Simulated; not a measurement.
Te2Pt:
```
CELL_PARAMETERS angstrom
      1.96643     1.13532     5.71537
     -1.96643     1.13532     5.71537
      0.00000    -2.27063     5.71537
ATOMIC_POSITIONS crystal
  Pt 0.00000 0.00000 0.00000
  Te 0.25207 0.25207 0.25207
  Te 0.74793 0.74793 0.74793
```

Relaxed with LDA. Special points in fractions of this cell's reciprocal vectors: Γ (0.000, 0.000, 0.000); T (0.500, 0.500, 0.500); H2 (0.807, 0.193, 0.500); H0 (0.500, -0.193, 0.193); L (0.500, 0.000, 0.000); S0 (0.346, -0.346, 0.000); S2 (0.654, 0.000, 0.346); F (0.500, 0.000, 0.500).

Task: List the band energies nearest the Fermi level at these points for DFT-LDA with PAW potentials.

Result: In eV from the Fermi level; about four levels below and three above (degenerate sets whole), none deeper than 8.9 eV; points with the same levels are listed once.

```tsv
k	below	above
Γ	-3.76 -3.76 -2.57 -0.09 -0.09	0.98 1.86 1.86
T	-2.34 -1.71 -0.58 -0.58	2.31 2.31 4.18
H2	-3.50 -2.98 -2.10 -1.60	0.33 1.19 4.40
L	-3.25 -2.91 -2.69 -2.20	0.77 1.14 3.98
S0	-3.50 -3.07 -2.12 -1.62	0.21 1.19 4.24
F	-3.35 -3.04 -2.75 -1.40	1.86 2.42 2.49
```

Space group R-3m. A made-up cell: these elements were put on the sites of a structure type; neither database checked (COD, Materials Project) lists it. COD files the formula under space group No. 164, so this cell is another polymorph or a model. Its standing as an ambient phase is unchecked. Symmetry was held in the LDA relaxation; of distortions, only those at the zone centre were tested. No spin polarisation was allowed. A crystal of weakly bound layers computed without a dispersion correction: the cell and the soft elastic constants depend strongly on that. Spin–orbit coupling is left out wherever it is not named.

Potentials: the earlier of the program's two PAW sets. The files were generated under PBE; for other functionals the program regenerates the frozen cores, and for LDA and PBEsol the local potential too.
